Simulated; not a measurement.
```yaml
crystal:
  lattice:
    - [4.1978145298, 0.0, 0.0]
    - [-2.0989072648, 3.6354140231, 0.0]
    - [0.0, 0.0, 4.5208657472]
  atoms:
    - { symbol: Cm, position: [0.0, 0.0, 0.0], spin: 7.0 }
    - { symbol: Ni, position: [0.6666666667, 0.3333333333, 0.5], spin: 0.8 }
    - { symbol: Si, position: [0.3333333333, 0.6666666667, 0.5] }
basis:
  ecutwfc: 420
  ecutrho_ratio: 4
kpoints:
  mp_grid: { grid: [4, 4, 3] }
hamiltonian:
  xc: pbe
  hubbard: { sites: [{ species: Cm, l: f, u_eff: 4.0 }] }
scf:
  occupations: { method: gaussian, width: 0.05 }
output:
  forces: true
  stress: true
  eigenvalues: true
  populations: true
  hubbard: { sites: [{ species: Cm, l: f }] }
magnetization:
  spin_polarized: true
```

Question: What does this input ask for?

Answer: It asks for a single-point calculation of CmNiSi with PBE+U (U_eff = 4 eV on Cm 5f) (scalar-relativistic), a cutoff of 420 eV (density cutoff 4 times that), a Γ-centred 4×4×3 mesh and Gaussian smearing of 0.05 eV, with collinear spin, starting moments 7.00, 0.80, 0.00 μB on the atoms in order. Forces, stress and eigenvalues are wanted, and also Löwdin populations, the open shells' occupation matrices.

Question: How large is the problem?

Answer: 40 valence electrons, 1341 plane waves at Γ, 12 symmetry operations and 8 irreducible k-points; it took 13 SCF iterations in all.

Launched as:
```sh
dft run input.yaml --threads 2 --pin off --max-ram 3072MiB --backend cpu --events-out ev --progress --plain --runs-dir out
```

Question: About how long does the run take on 2 threads of Arm Neoverse N1, on a shared host, and how much memory does it need?

Answer: About 8.7 s, with a peak of 0.44 GiB.

This is a trial structure made by placing the elements on a prototype's sites, so it needn't be the stable form.
